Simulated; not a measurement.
WO3:
```cif
data_O6W2
_chemical_formula_sum 'W2 O6'
_space_group_name_H-M_alt 'P4/nmm :1'
_space_group_IT_number 129
_space_group_name_Hall 'P 4ab 2ab -1ab'
_cell_length_a 5.31463
_cell_length_b 5.31463
_cell_length_c 3.93287
_cell_angle_alpha 90.000
_cell_angle_beta 90.000
_cell_angle_gamma 90.000
loop_
_space_group_symop_operation_xyz
  'x, y, z'
  '-y+1/2, x+1/2, z'
  '-x, -y, z'
  'y+1/2, -x+1/2, z'
  'x+1/2, -y+1/2, -z'
  '-y, -x, -z'
  '-x+1/2, y+1/2, -z'
  'y, x, -z'
  '-x+1/2, -y+1/2, -z'
  'y, -x, -z'
  'x+1/2, y+1/2, -z'
  '-y, x, -z'
  '-x, y, z'
  'y+1/2, x+1/2, z'
  'x, -y, z'
  '-y+1/2, -x+1/2, z'
loop_
_atom_site_label
_atom_site_type_symbol
_atom_site_symmetry_multiplicity
_atom_site_Wyckoff_symbol
_atom_site_fract_x
_atom_site_fract_y
_atom_site_fract_z
_atom_site_occupancy
W1 W 2 c 0.00000 0.50000 0.06440 1
O1 O 2 c 0.50000 0.00000 0.48942 1
O2 O 4 d 0.25000 0.25000 0.00000 1
```

Relaxed at zero pressure with PBEsol in a plane-wave PAW code.

**Question.** The volume is raised by 9 % and shape and atoms relax at that volume. What pressure results, and how do the axes share the change?

**Answer.** -5.9 GPa; a 0.2 %, b 0.2 %, c 8.6 %; the energy rises by 34 meV/atom.

**Question.** The gap sampled on the k-mesh is 0.57 eV before. And after?

**Answer.** 0.53 eV.

**Question.** Give the new structure.

**Answer.** 
Space group P4/nmm, origin choice 1 (No. 129); a = 5.3233 Å, b = 5.3233 Å, c = 4.2729 Å, α = 90.00°, β = 90.00°, γ = 90.00°

```
atom  site  symmetry       x       y       z
----  ----  --------  ------  ------  ------
W       2c       4mm  0.0000  0.5000  0.0779
O       2c       4mm  0.0000  0.5000  0.4817
O       4d     ..2/m  0.2500  0.2500  0.0000
```

The phase is kept; no other phase was compared at this pressure.

The first step of the workflow began from a Materials Project structure, measured or hypothetical; the Crystallography Open Database files this formula in space group No. 129, but the cells were not matched. Its standing as an ambient phase is unchecked. The PBEsol relaxation kept the symmetry of its start; its stability against distortions is not shown here. The run is not spin-polarised. No Hubbard U is applied. Scalar-relativistic: spin–orbit coupling is off unless named, which matters more the heavier the elements.

Potentials: the later of the program's two PAW sets.
